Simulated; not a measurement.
TiBr2 (CdI2 type, P-3m1) is relaxed with DFT-LDA with PAW potentials. What lattice parameters of the conventional cell result?

a = 3.378 Å, c = 6.538 Å.

Give the free coordinates with the occupied sites.

In one choice of origin and axes:

| atom | site | symmetry | x | y | z |
|---|---|---|---|---|---|
| Br | 2d | 3m. | 0.3333 | 0.6667 | 0.2553 |
| Ti | 1a | -3m. | 0.0000 | 0.0000 | 0.0000 |

Is it a metal or does it have a gap at this level?

No gap at this level.

The workflow started from an entry of the Crystallography Open Database (COD). Its standing as an ambient phase is unchecked. The cell was relaxed with LDA under the symmetry of its start; of distortions, only those at the zone centre were tested. No spin polarisation was allowed. The volume lies over 15 % below that of the usual cell of this phase: another minimum, or an error of the functional. A crystal of weakly bound layers computed without a dispersion correction: the cell and the soft elastic constants depend strongly on that. Spin–orbit coupling is left out wherever it is not named.

Potentials: the later of the program's two PAW sets.
